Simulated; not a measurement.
BN in space group P6_3mc (No. 186; Pearson symbol hP12) at seven volumes, DFT-r²SCAN with PAW potentials, shape and atoms relaxed at each. One row is withheld.

```csv
V (Å³/atom),P (GPa),gap on the k-mesh (eV)
5.354,43.85,5.92
5.531,27.13,5.87
5.707,?,?
5.884,0.00,5.75
6.060,-10.97,5.70
6.237,-20.52,5.64
6.414,-28.82,5.58
```

Question: Fit the shown pressures and predict the withheld one.

Answer: Third-order Birch–Murnaghan: P = (3/2)B₀(x^(7/2) − x^(5/2))[1 + (3/4)(B′ − 4)(x − 1)] with x = (V₀/V)^(2/3). Least squares on the six rows gives V₀ = 5.884 Å³/atom, B₀ = 391.5 GPa, B′ = 3.65. At V = 5.707, x = 1.0206 and P = 12.64 GPa. The run itself gave 12.62 GPa.

Question: Do the same for the gap.

Answer: A parabola in y = ln(V/V₀) gives E_g = 5.75 + (-1.9)y + (-1)y² eV; at y = -0.0305 that is 5.81 eV. The run gave 5.81 eV.

A made-up cell: these elements were put on the sites of a structure type. Its sites differ from those of the usual phase in this space group: another stacking or structure type. Symmetry was held in the r²SCAN relaxation; its stability against distortions is not shown here.

Potentials: the later of the program's two PAW sets.
